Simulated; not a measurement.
ZnO (wurtzite, space group No. 186) under volume change, DFT-r²SCAN with PAW potentials, shape and atoms relaxed at each volume.

```
V (Å³/atom)  E − E(relaxed) (meV/atom)  P (GPa)  gap on the k-mesh (eV)
-----------  -------------------------  -------  ----------------------
10.745                            53.0    17.38                    1.37
11.100                            22.2    10.62                    1.32
11.454                             5.3     4.88                    1.28
11.808                             0.0     0.02                    1.23
12.162                             4.6    -4.12                    1.19
12.517                            17.7    -7.64                    1.15
12.871                            38.0   -10.63                    1.10
```

Problem. What does a third-order Birch–Murnaghan fit give for V₀, B₀ and B′?

Solution. V₀ = 11.81 Å³/atom, B₀ = 149 GPa, B′ = 4.4.

Problem. How does the gap respond to pressure near equilibrium?

Solution. dE_g/d ln V ≈ -1.5 eV, so dE_g/dP = −(dE_g/d ln V)/B₀ ≈ 9.9 meV/GPa (for the gap sampled on this mesh).

Space group P6_3mc (wurtzite). The r²SCAN relaxation kept the symmetry of its start; of distortions, only those at the zone centre were tested.

Potentials: the earlier of the program's two PAW sets. The files were generated under PBE; for other functionals the program regenerates the frozen cores, and for LDA and PBEsol the local potential too.
